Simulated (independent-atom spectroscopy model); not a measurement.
Simulated ion backscattering from a thin film (Rutherford cross sections with L'Ecuyer screening, mean atomic weights, no energy loss or resonances); ideal resolution, and atoms about as light as the ion give no peak. Conditions: 2 MeV ⁴He ions, scattering angle 170°.

Question: Which composition gives this spectrum?

```tsv
energy (keV)	relative intensity
505	1.5
725	8.9
856	2.0
1781	81.7
1799	100.0
```

In this model the signal per atom, relative to the largest, is 0.00752 for the peak at 505, 0.0148 for the peak at 725, 0.0195 for the peak at 856, 0.817 for the peak at 1781, 1.00 for the peak at 1799.

A. Ba₂Sm₂C₂O₇F
B. Ba₂Sm₂C₄O₈F
C. BaSmC₂O₆F
D. Ba₂Sm₂C₃O₆F

Answer: C. Assignments: 505 C, 725 O, 856 F, 1781 Ba, 1799 Sm. Intensity over signal per atom gives C 1.5/0.00752 ≈ 200, O 8.9/0.0148 ≈ 600, F 2.0/0.0195 ≈ 100, Ba 81.7/0.817 ≈ 100, Sm 100.0/1.00 ≈ 100, in the ratio 2 : 6 : 1 : 1 : 1.
